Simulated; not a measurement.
Sr₃Ca under strains and displacements

These are results of an electronic-structure code, DFT PBEsol, scalar-relativistic, plane waves, PAW, not measurements.

Plane waves to 420 eV, a k mesh through Γ of 8×8×8 on the computed 4-atom cell and Gaussian smearing (0.10 eV); no spin polarisation.

Reference cell:

```
CELL_PARAMETERS angstrom
5.98875 0.00000 0.00000
0.00000 5.98875 0.00000
0.00000 0.00000 5.98875
ATOMIC_POSITIONS crystal
Sr 0.00000 0.50000 0.50000
Sr 0.50000 0.00000 0.50000
Sr 0.50000 0.50000 0.00000
Ca 0.00000 0.00000 0.00000
```

Each variant moves atoms of this cell by the vectors given, if any (Å), and then applies a symmetric strain (tensor components, Cartesian axes). The reference cell isn't relaxed at this level. Energies are per atom at zero smearing, counted from the reference cell. Pressure is positive in compression.

1. strain (xx yy zz yz xz xy, %) 0.99 0.99 0.99 0.00 0.00 0.00
2. strain (xx yy zz yz xz xy, %) 4.32 4.32 4.32 0.00 0.00 0.00
3. strain (xx yy zz yz xz xy, %) -0.31 -0.31 -0.31 0.00 0.00 0.00
4. strain (xx yy zz yz xz xy, %) 2.25 2.25 2.25 0.00 0.00 0.00
5. strain (xx yy zz yz xz xy, %) -3.63 -3.63 -3.63 0.00 0.00 0.00
6. strain (xx yy zz yz xz xy, %) -3.11 -3.11 -3.11 0.00 0.00 0.00
7. strain (xx yy zz yz xz xy, %) 3.33 3.33 3.33 0.00 0.00 0.00
8. strain (xx yy zz yz xz xy, %) 2.41 2.41 2.41 0.00 0.00 0.00
9. strain (xx yy zz yz xz xy, %) 4.66 4.66 4.66 0.00 0.00 0.00
10. strain (xx yy zz yz xz xy, %) -1.17 -1.17 -1.17 0.00 0.00 0.00
11. strain (xx yy zz yz xz xy, %) -1.34 -1.34 -1.34 0.00 0.00 0.00
12. strain (xx yy zz yz xz xy, %) 4.92 4.92 4.92 0.00 0.00 0.00

The reference cell has pressure -1.07 GPa, largest force 0.000 eV/Å and no gap (metal).

| variant | ΔE (meV/atom) | P (GPa) | space group |
| --- | --- | --- | --- |
| 1 | 12.2 | -1.34 | Pm-3m |
| 2 | 72.9 | -2.05 | Pm-3m |
| 3 | -3.2 | -0.97 | Pm-3m |
| 4 | 31.7 | -1.64 | Pm-3m |
| 5 | -17.1 | 0.24 | Pm-3m |
| 6 | -17.6 | 0.02 | Pm-3m |
| 7 | 51.8 | -1.87 | Pm-3m |
| 8 | 34.5 | -1.68 | Pm-3m |
| 9 | 80.7 | -2.11 | Pm-3m |
| 10 | -10.4 | -0.70 | Pm-3m |
| 11 | -11.6 | -0.64 | Pm-3m |
| 12 | 86.7 | -2.15 | Pm-3m |

Variants 3, 5, 6, 10, 11 lie under the reference cell, which is therefore no minimum at this level.

Time and hardware: 13 timed runs behind this (PBEsol single point; inputs of 4 atoms) took 9.6 to 20 s of wall time each (median 16 s), on one thread (processor not recorded). The program was a development build.
